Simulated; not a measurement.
## Ti started on an Al site in wurtzite AlN, 96 atoms, charge +1

Method: DFT, PBEsol, PAW, plane waves.

Command:

```sh
dft run in.yaml --threads 8 --pin off --max-ram 15200MiB --runs-dir r --events-out ev --progress --plain
```

The input less its lattice and atoms:

```yaml
crystal:
  symmetry: { detect: false }
kpoints:
  mp_grid: { grid: [1, 1, 1], shift: [0.25, 0.25, 0.25] }
hamiltonian:
  xc: pbesol
total_charge: 1
scf:
  occupations: { method: fermi_dirac, width: 0.01 }
relax:
  f_tol: 0.03
  max_steps: 80
  escape_saddle: false
  adjacent_minimum: "off"
output:
  forces: true
  eigenvalues: true
  populations: true
  charged_corrections: { epsilon: 8.5 }
  write_density: true
  write_potential: true
  elf: true
  volumetric_format: npy
```

Start:

```
Al N Ti
1.0
     9.34145    0.00000    0.00000
     0.00000   10.78657    0.00000
     0.00000    0.00000    9.96706
Al N Ti
47 48 1
Direct
  0.16774 0.08044 0.24749
  0.16565 0.08221 0.74895
  0.00088 0.33142 0.24831
  0.00277 0.33361 0.75075
  0.49807 0.08468 0.24791
  0.50104 0.08409 0.74533
  0.33398 0.33200 0.24761
  0.33724 0.33297 0.75056
  0.16733 0.58157 0.24934
  0.16280 0.58227 0.75012
  0.99865 0.83124 0.25051
  0.99873 0.83437 0.74768
  0.83036 0.08128 0.25041
  0.82883 0.08223 0.74595
  0.66911 0.33322 0.24758
  0.66686 0.33612 0.74888
  0.49989 0.58499 0.24932
  0.50232 0.58320 0.74967
  0.33056 0.83105 0.24495
  0.33521 0.83507 0.74484
  0.83148 0.58340 0.24753
  0.83073 0.58419 0.75176
  0.66575 0.83282 0.24661
  0.66648 0.83204 0.74875
  0.99641 0.17019 0.49923
  0.99889 0.16792 0.99923
  0.33549 0.16608 0.49766
  0.33706 0.16675 0.99846
  0.16762 0.41389 0.49874
  0.16542 0.41373 0.99560
  0.99911 0.66779 0.49679
  0.00142 0.66312 0.99790
  0.66888 0.16434 0.50099
  0.66691 0.16844 0.99429
  0.50021 0.41801 0.99778
  0.33373 0.66642 0.49772
  0.33472 0.66570 0.99974
  0.16805 0.91793 0.50171
  0.16228 0.91627 0.99806
  0.83441 0.41557 0.49830
  0.83241 0.41591 0.99889
  0.66858 0.66738 0.49740
  0.66768 0.66508 0.00067
  0.49895 0.91576 0.49941
  0.49977 0.91526 0.99709
  0.83061 0.91803 0.50026
  0.83274 0.92072 0.99990
  0.99622 0.17040 0.19231
  0.00014 0.16939 0.69080
  0.33470 0.16334 0.18758
  0.32955 0.16586 0.68733
  0.16594 0.41814 0.18576
  0.16570 0.41657 0.68867
  0.99832 0.66752 0.18979
  0.00092 0.66433 0.69078
  0.66692 0.16610 0.18551
  0.66587 0.16551 0.68936
  0.50220 0.41802 0.19149
  0.50182 0.41549 0.68730
  0.33286 0.66833 0.19110
  0.33217 0.66424 0.68753
  0.16886 0.91822 0.18846
  0.16342 0.91699 0.69070
  0.83746 0.41566 0.19018
  0.83107 0.41657 0.68795
  0.67018 0.66878 0.18934
  0.66904 0.66844 0.69169
  0.50048 0.91851 0.18911
  0.50196 0.91837 0.69506
  0.83538 0.91908 0.18992
  0.83157 0.91505 0.69107
  0.16447 0.08479 0.44008
  0.16616 0.08328 0.94036
  0.00023 0.33018 0.44202
  0.00134 0.33128 0.94087
  0.50319 0.08690 0.44317
  0.49906 0.08276 0.93516
  0.33140 0.33266 0.43773
  0.33605 0.33261 0.93948
  0.16438 0.58266 0.44111
  0.16784 0.58212 0.94069
  0.00561 0.83575 0.44197
  0.99968 0.83199 0.94049
  0.83250 0.08546 0.43857
  0.83207 0.08434 0.93985
  0.66864 0.33213 0.44134
  0.66600 0.33152 0.93958
  0.50007 0.58281 0.44018
  0.50155 0.58482 0.93780
  0.33098 0.83299 0.44158
  0.33402 0.83276 0.93845
  0.83601 0.58375 0.43880
  0.83123 0.57985 0.94155
  0.67022 0.83456 0.43976
  0.66692 0.83071 0.93805
  0.50382 0.42036 0.49781
```

Steps:

| step | energy less the first (eV) | largest force component (eV/Å) |
| --- | --- | --- |
| start | 0.000 | 1.799 |
| 1 | -0.963 | 0.790 |
| 2 | -1.308 | 0.126 |
| 3 | -1.311 | 0.023 |
| 4 | -1.311 | 0.023 |

End:

```
Al N Ti
1.0
     9.34145    0.00000    0.00000
     0.00000   10.78657    0.00000
     0.00000    0.00000    9.96706
Al N Ti
47 48 1
Direct
  0.16631 0.08282 0.24824
  0.16617 0.08275 0.74906
  0.00009 0.33288 0.24817
  0.00010 0.33277 0.74933
  0.50009 0.08281 0.24829
  0.50009 0.08273 0.74924
  0.33184 0.33233 0.24493
  0.33087 0.33184 0.75006
  0.16641 0.58355 0.24822
  0.16631 0.58363 0.74926
  0.00011 0.83332 0.24830
  0.00009 0.83327 0.74880
  0.83389 0.08284 0.24825
  0.83402 0.08275 0.74906
  0.66833 0.33233 0.24494
  0.66932 0.33183 0.75006
  0.50011 0.58504 0.24494
  0.50010 0.58603 0.74999
  0.33319 0.83380 0.24826
  0.33322 0.83393 0.74902
  0.83379 0.58359 0.24823
  0.83385 0.58364 0.74927
  0.66702 0.83382 0.24827
  0.66697 0.83395 0.74902
  0.00012 0.16625 0.49888
  0.00011 0.16641 0.99876
  0.33256 0.16297 0.49959
  0.33336 0.16579 0.99850
  0.16356 0.41772 0.49960
  0.16624 0.41695 0.99852
  0.00011 0.66722 0.49867
  0.00011 0.66695 0.99870
  0.66767 0.16295 0.49960
  0.66685 0.16579 0.99850
  0.50012 0.41662 0.99921
  0.33040 0.66912 0.49953
  0.33280 0.66705 0.99847
  0.16610 0.91654 0.49869
  0.16659 0.91652 0.99859
  0.83662 0.41773 0.49964
  0.83399 0.41696 0.99854
  0.66982 0.66917 0.49954
  0.66743 0.66706 0.99848
  0.50011 0.91627 0.49875
  0.50011 0.91638 0.99874
  0.83416 0.91657 0.49868
  0.83364 0.91653 0.99860
  0.00010 0.16665 0.18968
  0.00011 0.16668 0.68959
  0.33339 0.16621 0.18964
  0.33337 0.16648 0.68974
  0.16650 0.41674 0.18965
  0.16673 0.41665 0.68973
  0.00011 0.66657 0.18965
  0.00009 0.66649 0.68940
  0.66681 0.16621 0.18964
  0.66683 0.16646 0.68975
  0.50010 0.41663 0.19215
  0.50014 0.41661 0.68793
  0.33311 0.66681 0.18962
  0.33335 0.66668 0.68966
  0.16667 0.91656 0.18947
  0.16667 0.91655 0.68945
  0.83369 0.41679 0.18968
  0.83347 0.41664 0.68977
  0.66710 0.66684 0.18964
  0.66685 0.66672 0.68968
  0.50010 0.91652 0.18970
  0.50009 0.91658 0.68949
  0.83356 0.91657 0.18948
  0.83353 0.91656 0.68944
  0.16625 0.08295 0.43934
  0.16671 0.08328 0.93965
  0.00007 0.33298 0.43939
  0.00011 0.33323 0.93979
  0.50009 0.08326 0.43958
  0.50009 0.08314 0.93973
  0.33073 0.33175 0.43892
  0.33376 0.33337 0.94021
  0.16678 0.58318 0.43955
  0.16670 0.58327 0.93974
  0.00012 0.83310 0.43935
  0.00010 0.83323 0.93952
  0.83398 0.08301 0.43935
  0.83348 0.08327 0.93965
  0.66953 0.33170 0.43896
  0.66644 0.33336 0.94022
  0.50013 0.58620 0.43894
  0.50010 0.58295 0.94019
  0.33319 0.83389 0.43939
  0.33343 0.83327 0.93964
  0.83338 0.58321 0.43958
  0.83350 0.58327 0.93975
  0.66705 0.83396 0.43939
  0.66677 0.83329 0.93964
  0.50014 0.41667 0.49472
```

Self-consistency was reached.


Task: How much energy did the relaxation gain, and which atom moved most?

Result: 1.31 eV in 4 steps, from a start with small random displacements; atom 82 (N) moved 0.06 Å, the median atom 0.03 Å (drift of the whole cell removed).

The one k point has no symmetry partners, which can distort the end along one axis.

A run of the PBEsol relaxation behind this (96 atoms in its input) needed 3.9 s (wall time) on one NVIDIA GB200 GPU, with 8 threads of Arm Neoverse V2. The host was shared, and the program was a development build.
